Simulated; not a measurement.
Rh2O3 in space group Pbcn (No. 60; Rh on 8d, O on 4c, O on 8d) at seven volumes, DFT-PBEsol with PAW potentials, shape and atoms relaxed at each. One row is withheld.

```tsv
V (Å³/atom)	P (GPa)	gap on the k-mesh (eV)
9.081	31.69	0.88
9.381	19.25	0.79
9.680	?	?
9.979	0.00	0.58
10.279	-7.37	0.50
10.578	-13.50	0.43
10.878	-18.58	0.37
```

### Question
Fit the shown pressures and predict the withheld one.

### Answer
P = (3/2)B₀(x^(7/2) − x^(5/2))[1 + (3/4)(B′ − 4)(x − 1)] with x = (V₀/V)^(2/3). Least squares on the six rows gives V₀ = 9.979 Å³/atom, B₀ = 267 GPa, B′ = 4.91. At V = 9.680, x = 1.0205 and P = 8.75 GPa. The run itself gave 8.79 GPa.

### Question
Do the same for the gap.

### Answer
A parabola in y = ln(V/V₀) gives E_g = 0.58 + (-2.9)y + (4)y² eV; at y = -0.0304 that is 0.68 eV. The run gave 0.68 eV.

The first step of the workflow began from a Materials Project structure, measured or hypothetical; the Crystallography Open Database copy checked does not list it. COD files the formula under space group No. 167, so this cell is another polymorph or a model. Whether it is the stable phase at ambient conditions was not checked. Symmetry was held in the PBEsol relaxation; of distortions, only those at the zone centre were tested. No spin polarisation was allowed. Scalar-relativistic: spin–orbit coupling is off unless named, which matters more the heavier the elements.

Potentials: the later of the program's two PAW sets.
